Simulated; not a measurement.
**Formation energy of fluorite-structured AcSi₂**

The computed numbers are results of LDA, scalar-relativistic (no spin polarisation) in a plane-wave PAW code at 600 eV, Γ-centred 8×8×8 mesh, 0.05 eV Gaussian smearing. The datasets are the program's generated set soft_2.

The cell came from substitution into a structure type; whether the compound takes it is for experiment to say.

The structure is cubic, space group Fm-3m (No. 225). Conventional cell: a = 7.015 Å, b = 7.015 Å, c = 7.015 Å, α = 90.00°, β = 90.00°, γ = 90.00°. Around Ac (site symmetry m-3m) lie 8 Si at 3.04 Å. Around Si (site symmetry -43m) lie 4 Ac at 3.04 Å. (Shells end 15 % past the nearest neighbour.)

The elements were computed in their standard states with the same datasets, cutoff and functional (metals past bismuth relaxed, though not below 94.5 % of their measured volumes, the rest of the way estimated from pressure and bulk modulus). Absolute energies hang on the potentials; compare differences alone.

Energy of the relaxed cell (3 atoms, smearing extrapolated to zero): -16892.302 eV. Elements, in eV/atom: Ac -15676.210, Si -608.649.

Task: What is the formation energy?

Result: [-16892.302 − (1 × -15676.210 + 2 × -608.649)] / 3 = 0.40 eV/atom, or 39 kJ per mole of atoms.

The value is for 0 K, without zero-point energy. A positive value means that this structure is unstable even against the elements at this level.

With 29 valence electrons in the calculation's cell and no magnetic order, the bands, two electrons each, can't all be full or empty: band theory demands a metal.

Scalar-relativistic only: spin–orbit splittings of the heavy atoms' levels are missing. Spin polarisation wasn't tried.

Run times: 5 of the runs behind this (LDA single point; inputs of 3 atoms) needed 2.5 to 12 s of wall time each (median 2.9 s), on 4 threads (processor not recorded). The program was a development build.
